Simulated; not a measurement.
# Bi4Te3 — 209Bi nuclear quadrupole resonance

Cell: a structure deposited in the COD whose atoms were relaxed with PBE, the cell held.

Space group R-3m:H (No. 166); a = 4.4510, c = 41.8880 Å, γ = 120.00°.

| site | Wyckoff | site symmetry | x | y | z |
| --- | --- | --- | --- | --- | --- |
| Bi1 | 6c | 3m | 0.0000 | 0.0000 | 0.7142 |
| Bi3 | 6c | 3m | 0.0000 | 0.0000 | 0.1467 |
| Te5 | 3a | -3m | 0.0000 | 0.0000 | 0.0000 |
| Te6 | 6c | 3m | 0.0000 | 0.0000 | 0.4219 |

One atom of each set is listed; the run and its k-mesh use a cell of 7 atoms with edges of 14.20, 14.20, 14.20 Å.

All values are calculated (DFT, r2SCAN, plane waves and PAW, scalar-relativistic, 500 eV cutoff, Γ-centred 12×12×12 k-points, Fermi–Dirac smearing 0.05 eV), not measured.

209Bi: I = 9/2, Q = -516.0 mb (year-2017 value). Static lattice, zero field.

(1) At which frequencies do the 209Bi NQR lines lie?

Answers

(1) For I = 9/2 and η = 0 the lines are |C_Q|/24 times 1, 2, 3 and 4; η shifts the lowest up most.

```tsv
site	atoms	V_zz (10²¹ V/m²)	C_Q (MHz)	η	line frequencies (MHz)
Bi1	2	1.88	-23.5	0.00	0.978, 1.96, 2.93, 3.91
Bi3	2	3.77	-47.0	0.00	1.96, 3.92, 5.87, 7.83
```

An axis of threefold or higher order runs through Bi1 and Bi3, so V_zz lies along it and η is zero.

The largest force is 0.3 eV/Å, so the atoms aren't at the calculated equilibrium and relaxing them would move these values. Spin–orbit coupling is left out, which by the program's warning shifts gradients at and beside heavy atoms such as Bi by some per cent, and by up to a factor of two. Newer work puts Q(²⁰⁹Bi) near −420 mb, which would lower these couplings by about a fifth. With a gap of 0.13 eV under a smearing of 0.05 eV the band edges are partly filled, so small gradients can hang on the smearing and the k-mesh.

Cost: the run behind this (7 atoms in its input) took 6.8 min of wall time on one thread of Intel Xeon Platinum 8259CL (Skylake/Cascade Lake), with a peak memory of 2.6 GiB. Command: `dft run input.yaml --threads 1 --pin off --max-ram 3072MiB --backend cpu --events-out ev --progress --plain --runs-dir out`. The host was shared with other jobs. The program was a development build.
